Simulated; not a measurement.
# Phonons of NaFeO2-type NaAcTe₂

Method: PBEsol, scalar-relativistic; no spin polarisation; PAW, 600 eV, Gaussian smearing of 0.05 eV; PAW files: the program's generated set soft_2.

```
CELL_PARAMETERS angstrom
2.35933 1.36216 7.39098
-2.35933 1.36216 7.39098
0.00000 -2.72432 7.39098
ATOMIC_POSITIONS crystal
Na 0.50000 0.50000 0.50000
Ac 0.00000 0.00000 0.00000
Te 0.24964 0.24964 0.24964
Te 0.75036 0.75036 0.75036
```

The cell came from substitution into a structure type; whether the compound takes it is for experiment to say.

Force constants come from finite displacements in a 2×2×2 supercell (the unit cell's 6×6×6 k-mesh, folded to it); the long-range dipole term is included. Masses typed (u): Ac 227.0. Points in reciprocal vectors of this cell: Γ = (0.000, 0.000, 0.000), T = (0.500, 0.500, 0.500), H2 = (0.811, 0.189, 0.500), H0 = (0.500, -0.189, 0.189), L = (0.500, 0.000, 0.000), S0 = (0.345, -0.345, 0.000), S2 = (0.655, 0.000, 0.345), F = (0.500, 0.000, 0.500).

Is the structure dynamically stable along this path, and where does the spectrum end?

Yes: no branch is imaginary beyond numerical noise. The highest frequency is 161 cm⁻¹, at Γ. Points that don't fit the supercell are interpolated. At Γ the polar modes depend on the direction of approach; the table gives the limit along the path's first leg.

Frequencies at the named points (cm⁻¹, imaginary ones negative):
```tsv
point	ω (cm⁻¹)
Γ	0 0 0 86 86 89 89 103 114 114 132 161
T	24 24 38 74 74 90 94 94 116 116 136 160
H2	36 60 61 82 89 92 99 108 111 118 124 126
H0	36 60 61 82 89 92 99 108 111 118 124 126
L	42 45 65 79 91 96 98 103 115 119 120 129
S0	37 60 60 82 89 93 98 108 111 119 122 126
S2	37 60 60 82 89 93 98 108 111 119 122 126
F	33 42 60 85 88 89 96 108 114 116 120 141
```

What does the harmonic approximation give for the vibrational free energy, entropy and heat capacity?

Zero-point energy 16.9 meV/atom.
```tsv
T (K)	F_vib (meV/atom)	S (J/K per mole of atoms)	C_V (J/K per mole of atoms)
100	6.8	22.2	21.4
200	-25.2	38.1	24.0
300	-70.1	47.9	24.5
400	-123.6	55.0	24.7
500	-183.5	60.5	24.8
600	-248.7	65.0	24.8
700	-318.1	68.9	24.9
800	-391.2	72.2	24.9
900	-467.6	75.1	24.9
1000	-546.9	77.7	24.9
```

The highest mode, 161 cm⁻¹, is worth 230 K. At 300 K the heat capacity has reached 98 % of the classical limit 3R = 24.9 J/K per mole of atoms, since all modes lie under k_BT.

It ran for 28 min on 4 threads of Arm Neoverse V1, on a shared host, peak memory 7.4 GiB.

These numbers lack spin–orbit coupling.
